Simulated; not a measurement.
Relaxed TaC (rock salt):

```xyz
4
Lattice="0.0000 4.4759 4.4759 2.2379 0.0000 2.2379 2.2379 2.2379 0.0000" Properties=species:S:1:pos:R:3 pbc="T T T"
C      0.0000     0.0000     0.0000
C      0.0000     2.2379     2.2379
Ta     2.2379     2.2379     2.2379
Ta     2.2379     4.4759     4.4759
```

In each cell atom 3 (Ta, nearest neighbour C at 2.238 Å; its periodic images, 3.2 Å or more away, move with it) moves by s·(-1.000, 0.000, 0.000) (towards the nearest neighbour), the rest being held.

Method: PBE (plane waves to 420 eV, PAW, scalar-relativistic). k mesh 7×14×14 (Γ-centred), Fermi-Dirac smearing 0.05 eV. E stands for the smeared free energy. With partly filled bands, energies and forces of such displacements shift with the k mesh and the smearing. Spin-orbit coupling is left out, though Ta is heavy. TaC is run without spin polarisation. TaC was relaxed with its symmetry unable to fall. The zero of ΔE is the undisplaced structure. The last digit holds for this mesh only.

```csv
s (Å),ΔE (meV/cell)
-0.220,277.2
-0.176,withheld
-0.132,86.4
-0.088,36.8
-0.044,9.0
0.000,0.0
0.044,9.0
0.088,36.8
0.132,86.4
0.176,withheld
0.220,277.2
```

**Question.** Fit an even polynomial form (powers 2, 4) to the given rows and predict ΔE at s = -0.176.

**Answer.** Least squares on the 9 given rows: ΔE = (4538)·s² + (24570)·s⁴, in meV/cell with s in Å; root-mean-square residual 0.12 meV/cell. At -0.176 the fit gives 164.1 meV/cell; the calculation gives 164.3 meV/cell, so the interpolation is off by -0.2 (-0.1 %). The quadratic term alone would give 140.6 meV/cell.

(For displaced atoms, the force is minus the slope of the energy, and its curvature is a force constant, which sets phonon frequencies.)
